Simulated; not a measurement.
This input for BaPtSb-type ThCuSi was spoiled on purpose:

```yaml
crystal:
  lattice:
    - [4.071686633013, -1.077350106019e-10, 0.0]
    - [-2.035843316413, 3.526184060493, 0.0]
    - [0.0, 0.0, 4.0878271226]
  atoms:
    - { symbol: Th, position: [0.0, 0.0, 0.0] }
    - { symbol: Cu, position: [0.6666666666667, 0.3333333333333, 0.5] }
    - { symbol: Si, position: [0.3333333333333, 0.6666666666667, 0.5] }
basis:
  ecutwfc: 420
  ecutrho_ratio: 4
kpoints:
  mp_grid: { grid: [10, 10, 8], kspacing: 0.3 }
hamiltonian:
  xc: pbesol
scf:
  occupations: { method: gaussian, width: 0.05 }
  max_iter: 75
output:
  forces: true
  stress: true
```

Launched as:
```sh
dft run input.yaml --threads 4 --pin off --max-ram 4096MiB --backend cpu --events-out ev --progress --plain --runs-dir out
```

Question: What is wrong with it?

Answer: Both a mesh and a spacing. Against the sound input: kpoints.mp_grid.kspacing: 0.3 (the cap on iterations is only a precaution).

What the program printed:

```
Error: invalid value for `kpoints.mp_grid.kspacing`: mutually exclusive with `grid` — set one or the other
```

The input was refused before any iteration. It took about 0.4 core-seconds on a shared host. The run before the change (PBEsol, 420 eV, 10×10×8 mesh) gave:

```tsv
run	P (GPa)	gap on the mesh (eV)	cell moment (μB)	largest force component (eV/Å)
sound	0.0	metal	–	0.000
```

The start was a prototype's sites filled with these elements, not a measured cell.

Of that run: The cell is a metal with an odd number of electrons, and spin polarisation wasn't tried.
